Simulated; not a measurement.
Input file for the program:

Input:
```yaml
crystal:
  lattice:
    - [2.7958309828, 0.0, 0.0]
    - [-1.3979154914, 2.4212606558, 0.0]
    - [0.0, 0.0, 7.0392217565]
  atoms:
    - { symbol: Tc, position: [0.0, 0.0, 0.5] }
    - { symbol: Tc, position: [0.6666666667, 0.3333333333, 0.8032659436] }
    - { symbol: Tc, position: [0.6666666667, 0.3333333333, 0.1967340564] }
    - { symbol: N, position: [0.0, 0.0, 0.0] }
kpoints:
  mp_grid: { grid: [17, 17, 6] }
hamiltonian:
  xc: r2scan
  pseudopotentials: { kind: paw }
scf:
  occupations: { method: gaussian, width: 0.05 }
relax:
  f_tol: 0.01
  max_steps: 60
  cell: { stress_tol: 0.03 }
output: { eigenvalues: true }
```

Output (shortened):

```
Pseudopotential: Tc, paw, valence charge 15
Pseudopotential: N, paw, valence charge 5
Functional definition: r2SCAN
Crystal: 4 atoms, lattice volume = 47.652 Å³
Basis set: ecut = 500 eV, 1213 PW (Γ), exchange–correlation on 96×96×216 points (64 copies of the dense FFT grid, shifted against one another)
Bands: 30, of which v1, the nominal top of the filled ones, is band 25 counted from 1 (24 counted from 0)
Symmetry: 12 space group operations
Space group: P-6m2 (ITA 187), of the structure as read, at distance tolerance 3.6e-5 Å
k-points: 132 of 1734 (time reversal used)
SCF iter   1: F=—  HF=-16622.055474 eV  |F-HF|=—  |Δ(HF+E_count)|=         —  Δρ=1.87e-1  dr2=1.02e2  dr2_τ=3.66e0  ethr=3.10e-3  ⟨swp⟩=6.1  Hψ=14986  notcnv=0
preconditioner: auto → Kerker (q_TF=auto, 2.750 Å⁻¹)
SCF iter   2: F=—  HF=-16615.392299 eV  |F-HF|=—  |Δ(HF+E_count)|=    6.66e0  Δρ=9.79e-2  dr2=7.58e0  dr2_τ=6.48e0  ethr=3.10e-3  ⟨swp⟩=3.0  Hψ=8713  notcnv=0  defer=97
SCF iter   3: F=—  HF=-16615.122414 eV  |F-HF|=—  |Δ(HF+E_count)|=   2.70e-1  Δρ=4.88e-2  dr2=7.95e0  dr2_τ=4.99e-1  ethr=3.10e-3  ⟨swp⟩=2.2  Hψ=7080  notcnv=0  defer=98
SCF iter   4: F=—  HF=-16614.474401 eV  |F-HF|=—  |Δ(HF+E_count)|=   6.48e-1  Δρ=2.39e-2  dr2=5.47e-1  dr2_τ=1.66e-1  ethr=3.10e-3  ⟨swp⟩=2.6  Hψ=6768  notcnv=0  defer=98
SCF iter   5: F=—  HF=-16614.417354 eV  |F-HF|=—  |Δ(HF+E_count)|=   5.70e-2  Δρ=1.09e-2  dr2=6.52e-2  dr2_τ=5.23e-3  ethr=1.09e-3  ⟨swp⟩=2.2  Hψ=6524  notcnv=0  defer=100
SCF iter   6: F=—  HF=-16614.421292 eV  |F-HF|=—  |Δ(HF+E_count)|=   3.94e-3  Δρ=2.84e-3  dr2=3.68e-3  dr2_τ=1.00e-3  ethr=1.30e-4  ⟨swp⟩=2.2  Hψ=6471  notcnv=0  defer=100
SCF iter   7: F=—  HF=-16614.421371 eV  |F-HF|=—  |Δ(HF+E_count)|=   7.92e-5  Δρ=1.03e-3  dr2=4.87e-4  dr2_τ=2.17e-4  ethr=7.36e-6  ⟨swp⟩=2.0  Hψ=6018  notcnv=0  defer=100
SCF iter   8: F=—  HF=-16614.421325 eV  |F-HF|=—  |Δ(HF+E_count)|=   4.60e-5  Δρ=2.68e-4  dr2=3.92e-5  dr2_τ=2.00e-6  ethr=9.73e-7  ⟨swp⟩=2.0  Hψ=5341  notcnv=0  defer=100
SCF iter  11: F=-16614.421326 eV  HF=-16614.421326 eV  |F-HF|=1.41e-9  |Δ(HF+E_count)|=   8.43e-9  Δρ=2.73e-6  dr2=4.01e-9  dr2_τ=5.73e-10  ethr=2.00e-10  ⟨swp⟩=7.9  Hψ=15368  notcnv=0
SCF 1 converged in 11 iterations: F = -16614.421326 eV  dr2 = 4.01e-9
relax step   1: F+E_penalty+E_count = -16614.42132620 eV  Δ(F+E_penalty+E_count) = +0.000e0 eV  max|allowed force component| = 4.965e-2 eV/Å  Δτ_max = 0.0000 Å  P = -0.021 GPa  Ω = 47.652 Å³  (11 SCF iters, dr2 threshold 1.00e-7 eV, accepted)
Crystal: 4 atoms, lattice volume = 47.689 Å³
iter 1 solved again at ethr=3.72e-6 eV; its pass at ethr=3.10e-3 eV (dr2=1.86e-3 eV) is discarded
SCF iter   1: F=—  HF=-16614.420597 eV  |F-HF|=—  |Δ(HF+E_count)|=         —  Δρ=9.17e-4  dr2=1.84e-3  dr2_τ=3.65e-3  ethr=3.72e-6  ⟨swp⟩=1.0  Hψ=16224  notcnv=0
preconditioner: auto → Kerker (q_TF=auto, 2.750 Å⁻¹)
SCF iter   2: F=—  HF=-16614.421337 eV  |F-HF|=—  |Δ(HF+E_count)|=   7.40e-4  Δρ=5.90e-4  dr2=2.29e-4  dr2_τ=1.88e-4  ethr=3.69e-6  ⟨swp⟩=1.6  Hψ=4298  notcnv=0
SCF iter   3: F=—  HF=-16614.421322 eV  |F-HF|=—  |Δ(HF+E_count)|=   1.42e-5  Δρ=2.30e-4  dr2=1.27e-4  dr2_τ=9.05e-6  ethr=4.58e-7  ⟨swp⟩=2.2  Hψ=5255  notcnv=0
SCF iter   4: F=—  HF=-16614.421313 eV  |F-HF|=—  |Δ(HF+E_count)|=   9.22e-6  Δρ=1.17e-4  dr2=3.94e-5  dr2_τ=3.45e-7  ethr=2.54e-7  ⟨swp⟩=1.0  Hψ=3960  notcnv=0
SCF iter   5: F=—  HF=-16614.421310 eV  |F-HF|=—  |Δ(HF+E_count)|=   3.00e-6  Δρ=3.84e-5  dr2=2.88e-6  dr2_τ=3.64e-8  ethr=7.89e-8  ⟨swp⟩=1.2  Hψ=4089  notcnv=0
SCF iter   6: F=—  HF=-16614.421310 eV  |F-HF|=—  |Δ(HF+E_count)|=   2.62e-7  Δρ=2.78e-5  dr2=4.52e-7  dr2_τ=6.67e-8  ethr=5.76e-9  ⟨swp⟩=2.0  Hψ=5648  notcnv=0
SCF iter   7: F=-16614.421310 eV  HF=-16614.421310 eV  |F-HF|=3.65e-9  |Δ(HF+E_count)|=   6.03e-8  Δρ=6.02e-6  dr2=1.29e-8  dr2_τ=8.99e-10  ethr=3.08e-10  ⟨swp⟩=4.2  Hψ=12816  notcnv=0
SCF 2 converged in 7 iterations: F = -16614.421310 eV  dr2 = 1.29e-8
relax step   2: F+E_penalty+E_count = -16614.42130988 eV  Δ(F+E_penalty+E_count) = +1.632e-5 eV  max|allowed force component| = 3.233e-2 eV/Å  Δτ_max = 0.0024 Å  P = -0.247 GPa  Ω = 47.689 Å³  energy of the carried Pulay correction = -2.149e-5 eV  (7 SCF …
Crystal: 4 atoms, lattice volume = 47.652 Å³
iter 1 solved again at ethr=1.15e-6 eV; its pass at ethr=3.10e-3 eV (dr2=5.74e-4 eV) is discarded
SCF iter   1: F=—  HF=-16614.421242 eV  |F-HF|=—  |Δ(HF+E_count)|=         —  Δρ=4.87e-4  dr2=5.70e-4  dr2_τ=7.11e-4  ethr=1.15e-6  ⟨swp⟩=1.0  Hψ=16190  notcnv=0
preconditioner: auto → Kerker (q_TF=auto, 2.750 Å⁻¹)
SCF iter   2: F=—  HF=-16614.421402 eV  |F-HF|=—  |Δ(HF+E_count)|=   1.60e-4  Δρ=3.25e-4  dr2=7.49e-5  dr2_τ=6.12e-5  ethr=1.14e-6  ⟨swp⟩=1.5  Hψ=4088  notcnv=0
SCF iter   3: F=—  HF=-16614.421398 eV  |F-HF|=—  |Δ(HF+E_count)|=   4.30e-6  Δρ=1.16e-4  dr2=3.68e-5  dr2_τ=2.21e-6  ethr=1.50e-7  ⟨swp⟩=2.2  Hψ=5101  notcnv=0
SCF iter   4: F=—  HF=-16614.421395 eV  |F-HF|=—  |Δ(HF+E_count)|=   2.24e-6  Δρ=5.42e-5  dr2=9.45e-6  dr2_τ=1.40e-7  ethr=7.36e-8  ⟨swp⟩=1.0  Hψ=3960  notcnv=0
SCF iter   5: F=—  HF=-16614.421394 eV  |F-HF|=—  |Δ(HF+E_count)|=   8.97e-7  Δρ=2.06e-5  dr2=5.48e-7  dr2_τ=1.48e-8  ethr=1.89e-8  ⟨swp⟩=1.9  Hψ=4600  notcnv=0
SCF iter   6: F=-16614.421394 eV  HF=-16614.421394 eV  |F-HF|=7.12e-8  |Δ(HF+E_count)|=   6.08e-8  Δρ=1.24e-5  dr2=8.65e-8  dr2_τ=2.51e-8  ethr=5.86e-10  ⟨swp⟩=4.2  Hψ=13012  notcnv=0
SCF 3 converged in 6 iterations: F = -16614.421394 eV  dr2 = 8.65e-8
relax step   3: F+E_penalty+E_count = -16614.42139426 eV  Δ(F+E_penalty+E_count) = -8.438e-5 eV  max|allowed force component| = 4.700e-4 eV/Å  Δτ_max = 0.0010 Å  P = +0.009 GPa  Ω = 47.652 Å³  energy of the carried Pulay correction = -3.953e-7 eV  (6 SCF …
Crystal: 4 atoms, lattice volume = 47.652 Å³
iter 1 solved again at ethr=5.54e-8 eV; its pass at ethr=3.10e-3 eV (dr2=2.77e-5 eV) is discarded
SCF iter   1: F=—  HF=-16614.421393 eV  |F-HF|=—  |Δ(HF+E_count)|=         —  Δρ=1.21e-5  dr2=8.00e-8  dr2_τ=2.36e-8  ethr=5.54e-8  ⟨swp⟩=4.0  Hψ=26570  notcnv=0
preconditioner: auto → Kerker (q_TF=auto, 2.750 Å⁻¹)
SCF iter   2: F=—  HF=-16614.421394 eV  |F-HF|=—  |Δ(HF+E_count)|=   1.26e-6  Δρ=3.64e-6  dr2=5.42e-9  dr2_τ=3.12e-9  ethr=1.60e-10  ⟨swp⟩=2.1  Hψ=6124  notcnv=0
SCF iter   3: F=—  HF=-16614.421394 eV  |F-HF|=—  |Δ(HF+E_count)|=  2.55e-11  Δρ=2.01e-6  dr2=1.91e-9  dr2_τ=6.52e-10  ethr=1.08e-11  ⟨swp⟩=2.2  Hψ=5739  notcnv=0
SCF iter   4: F=—  HF=-16614.421394 eV  |F-HF|=—  |Δ(HF+E_count)|=  1.93e-10  Δρ=1.25e-6  dr2=1.58e-9  dr2_τ=3.29e-10  ethr=3.82e-12  ⟨swp⟩=2.0  Hψ=5265  notcnv=0
SCF iter   5: F=—  HF=-16614.421394 eV  |F-HF|=—  |Δ(HF+E_count)|=  1.82e-11  Δρ=5.68e-7  dr2=2.56e-10  dr2_τ=7.52e-12  ethr=3.16e-12  ⟨swp⟩=1.0  Hψ=3961  notcnv=0
SCF iter   6: F=-16614.421394 eV  HF=-16614.421394 eV  |F-HF|=3.64e-12  |Δ(HF+E_count)|=    0.00e0  Δρ=1.29e-7  dr2=1.16e-11  dr2_τ=1.08e-12  ethr=1.00e-12  ⟨swp⟩=5.0  Hψ=17618  notcnv=0
SCF 4 converged in 6 iterations: F = -16614.421394 eV  dr2 = 1.16e-11
relax step   4: F+E_penalty+E_count = -16614.42139420 eV  Δ(F+E_penalty+E_count) = +6.311e-8 eV  max|allowed force component| = 2.396e-4 eV/Å  Δτ_max = 0.0000 Å  P = +0.009 GPa  Ω = 47.652 Å³  stress off target by 1.60e-2 GPa  SCF on the basis re-selected at …
basis re-selected at this cell: Δ(F+E_penalty+E_count) = +6.311e-8 eV, ΔP = -0.001 GPa vs the last step
the relaxation is at rest under the 12 symmetry operations that the run kept from its start: a minimum is not shown …
SCF converged after 6 iterations
Free energy (F): -16614.421394 eV
Harris-Foulkes:  -16614.421394 eV  (|F-HF|=3.64e-12)
Internal energy: -16614.418610 eV  (E = F + TS)
E sigma→0 (E₀):  -16614.420002 eV
Entropy (-TS):   -0.002785 eV (-0.696 meV/atom)
Fermi energy:    22.113698 eV
--- Per-component energies (eV) ---
  E_band       = -165.577360
  E_kinetic    = 2000.791813
  E_local      = -3661.818621  (includes V_loc(G=0)·N_el)
  E_nonlocal   = 899.103993
  E_hartree    = 990.130453
  E_xc         = -763.295079
  E_vxc        = -1080.421583  (∫ρ·V_xc dr)
  E_paw        = -10011.796148  (= ΣΔE_a)
  E_vpaw       = -375.143768  (= ΣTr[D̂ρ^β])
  E_aug_tail   = -0.000064  (compensation charges beyond the density's cutoff)
  E_vtau       = 71.650017  (kinetic-family band-sum trace: ∫τ·v_τ [+ j·A + Jᵃ·Aᵃ] dr)
  E_ewald      = -6066.774768
  E_core_change = -0.760190  (= ΣΔE_core)
  E_smearing   = -0.002785  (= −TS)
  E_closure    = 0.000000  (closes the sum)
  Σ components = -16614.421394   (vs F -16614.421394, Δ=0.00e0)
  [band-id]    e_kinetic+e_local+e_nonlocal+2·e_hartree+e_vxc+e_vpaw+e_augmentation_tail+e_vtau = -165.577307   (vs E_band -165.577360, Δ=5.30e-5)
--- Forces (eV/Å), atoms counted from 1 ---
  atom   1  Tc     0.00000000     0.00000000     0.00000000
  atom   2  Tc     0.00000000     0.00000000    -0.00023963
  atom   3  Tc     0.00000000     0.00000000     0.00023963
  atom   4  N      0.00000000     0.00000000     0.00000000
  max |Σ_I F_I| component: 5.37e-16 eV/Å
--- Stress (GPa, compression-positive) ---
        0.015956       0.000000       0.000000
        0.000000       0.015956       0.000000
        0.000000       0.000000      -0.005194
  P = ⅓ Tr σ = 0.0089 GPa (0.089 kbar)
--- Band table (eV; the first three rows and the last of 132) ---
  k-point 0: bands = ["-47.4509", "-47.3954", "-46.8302", "-19.0201", "-18.9762", "-18.2758", "-18.2758", "-18.2302", "-18.2302", "-17.8254", "-17.6474", "-17.6474", "4.1726", "13.8359", "15.6258", "16.4701", "17.0672", "17.0672", "19.7465", "19.7465", …
  k-point 1: bands = ["-47.4478", "-47.3988", "-46.8299", "-19.1393", "-18.8342", "-18.2735", "-18.2735", "-18.2326", "-18.2326", "-17.8486", "-17.6472", "-17.6472", "4.1777", "13.7261", "15.7141", "16.5869", "17.0740", "17.0740", "19.7495", "19.7495", …
  k-point 2: bands = ["-47.4397", "-47.4075", "-46.8292", "-19.2312", "-18.6903", "-18.2679", "-18.2679", "-18.2385", "-18.2385", "-17.9013", "-17.6468", "-17.6468", "4.1880", "13.5401", "15.8535", "16.8285", "17.0875", "17.0875", "19.7127", "19.8084", …
  k-point 131: bands = ["-47.2941", "-47.2593", "-46.7141", "-19.0264", "-18.8924", "-18.8340", "-18.8206", "-18.7910", "-18.7155", "-18.1760", "-17.9984", "-17.9382", "5.3572", "13.8445", "15.1589", "15.3580", "17.8376", "17.8774", "18.4217", "19.0897", …
--- Relaxed structure (3 steps of the walk, 3 accepted, 1 SCFs on fresh bases) ---
  F+E_penalty+E_count = -16614.42139420 eV   max|allowed force component| = 2.396e-4 eV/Å   (the final SCF, on the basis selected at the relaxed cell)
  cell:  # Å, volume = 47.6522 Å³
    - [2.7957618051752924, 0.0, 0.0]
    - [-1.3978809025876462, 2.421200746212044, 0.0]
    - [0.0, 0.0, 7.03967150023559]
  atoms:
    - { symbol: Tc, position: [-2.775557561562892e-17, 0.0, 0.5] }
    - { symbol: Tc, position: [0.6666666666666666, 0.3333333333333333, 0.8034632605508248] }
    - { symbol: Tc, position: [0.6666666666666666, 0.3333333333333333, 0.19653673944917519] }
    - { symbol: N, position: [-2.775557561562892e-17, 0.0, 0.0] }
```

Cost: roughly 2.4 core-minutes on shared cores.

The first step of the workflow began from a Materials Project structure, measured or hypothetical; the Crystallography Open Database copy checked does not list it. Whether it is the stable phase at ambient conditions was not checked. The cell was relaxed with r²SCAN under the symmetry of its start; its stability against distortions is not shown here. No spin polarisation was allowed. Scalar-relativistic: spin–orbit coupling is off unless named, which matters more the heavier the elements.

Potentials: the later of the program's two PAW sets.

The program is a plane-wave DFT code.
